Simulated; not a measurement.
**Property card for FeBiO₃**

FeBiO3:
```
FeBiO3
1.0
    2.78773     1.60950     4.66518
   -2.78773     1.60950     4.66518
    0.00000    -3.21900     4.66518
Fe Bi O
2 2 6
Direct
  0.02110   0.02110   0.02110
  0.52110   0.52110   0.52110
  0.73844   0.73844   0.73844
  0.23844   0.23844   0.23844
  0.30965   0.78360   0.78360
  0.78360   0.78360   0.30965
  0.78360   0.30965   0.78360
  0.80965   0.28360   0.28360
  0.28360   0.28360   0.80965
  0.28360   0.80965   0.28360
```
The run is spin-polarised; directions of the spins, atom by atom: ↓ ↑ 0 0 0 0 0 0 0 0.

Space group R3m (No. 160); conventional cell a = b = 5.5755 Å, c = 6.9978 Å, α = β = 90.00°, γ = 120.00°.

Method: DFT-PBEsol with PAW potentials. Geometry: relaxed at this level of theory. Other levels are named where they apply.

Cell and energy:

Volume per atom: 12.56 Å³
Density: 8.27 g/cm³
Formation energy from the elements (no fitted shifts): -1.20 eV/atom

Electronic structure:

- Band gap = 0.55 eV (direct)
- Valence-band maximum = at T
- Conduction-band minimum = at T
- Electron effective mass = 1.3, 1.3, 1.9 mₑ (principal values)

Magnetism:

Magnetic order: antiferromagnetic
Net moment: 0.00 μB per atom

Mechanics:

* **Bulk modulus (Birch–Murnaghan fit)**: 90.9 GPa
* **Pressure derivative B′**: 5.1

Dielectric response:

- Electronic dielectric constant ε∞ (DFPT): 13.0 (xx = yy), 10.5 (zz)
- Born charges (a third of the trace): Fe +3.98, Bi +4.32, O -2.77 e

Charges:

* **Bader charges**: Fe +1.65, Bi +1.82, O -1.16 e

The first step of the workflow began from a Materials Project structure, measured or hypothetical; the Crystallography Open Database copy checked does not list it. It is not the phase usual at ambient conditions (space group No. 161). The cell was relaxed with PBEsol under the symmetry of its start, as lowered by the spin order; whether a distortion lowers the energy is not shown. Spin order of the final state: antiferromagnetic, chosen from 5 collinear starts compared on coarse meshes (ties went to the first, and starts can fall back to one state), not a proven ground state. No Hubbard U is applied. Point labels and valley counts follow the cell and symmetry of the run, lower than the named group. The references are the lowest solids computed at this level, not always the standard phases (solids in place of the gases). Scalar-relativistic: spin–orbit coupling is off unless named, which matters more the heavier the elements.

Potentials: the later of the program's two PAW sets.
